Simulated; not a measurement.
A: Pb$_{2}$Au (space group I4/mcm), a = 7.324 Å, b = 7.324 Å, c = 5.675 Å, α = 90.00°, β = 90.00°, γ = 90.00°
B: hypothetical WSi2 (space group Fddd), a = 4.557 Å, b = 7.874 Å, c = 8.915 Å, α = β = γ = 90.00°
C: InAgTe₂ (chalcopyrite), a = b = 6.431 Å, c = 12.767 Å, α = β = γ = 90.00°
D: Ti3O5 (space group C2/m), a = 9.630 Å, b = 3.848 Å, c = 9.180 Å, α = γ = 90.00°, β = 91.12°
E: RuSb2 (space group Pnnm), a = 5.9572 Å, b = 6.6633 Å, c = 3.1762 Å, α = 90.00°, β = 90.00°, γ = 90.00°

Scan: energy against volume (even scaling of the relaxed cell, symmetry kept). All come from one method, each on a k mesh of its own. All were relaxed with their symmetry unable to fall. At this level the bands of RuSb2 touch or barely overlap; measurements give the solid a gap. RuSb2 is run without spin polarisation. Spin-orbit coupling is left out. The relaxation of Pb2Au began in Ibam and ended in this group. Ti3O5 is run without spin polarisation and with no Hubbard U. WSi2 is run without spin polarisation. WSi2 was placed on the given prototype; in this space group it isn't among the measured cells at hand, so it is a hypothetical phase, unless it forms under other conditions; the measured ambient cells at hand have space group No. 139.

Problem. Put the candidates in order of bulk modulus at fixed cell shape (fitted), highest first, for PBEsol (plane waves to 420 eV, PAW, scalar-relativistic).

Solution. B (231 GPa), D (192 GPa), E (133 GPa), A (68.5 GPa), C (44.5 GPa)

(A scan under strain: stresses follow from slopes of the energy per volume, elastic moduli from its curvatures.)
